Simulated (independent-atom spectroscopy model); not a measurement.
## Sr₃In₃Ga₂: electron backscattering and penetration

Material: Sr₃In₃Ga₂, density 5.207 g/cm³ (from a DFT-relaxed cell). Monte Carlo simulation with 6000 electron tracks, free-atom Dirac elastic cross sections and the Joy-Luo stopping power; no straggling, secondaries or channelling.

Beam tilt 0° from the normal.

```csv
beam (keV),backscatter coefficient,mean exit energy / beam energy,depth holding 99 % of tracks (nm),median deposition depth (nm),radius holding 90 % of exits (nm)
2,0.36,0.72,57,16,24
3,0.36,0.71,99,29,48
30,0.37,0.72,3500,1100,1900
```

Run: 1.4 s of CPU time on 1 thread of Intel(R) Xeon(R) Processor @ 2.60GHz (shared host), peak memory 0.87 GiB.
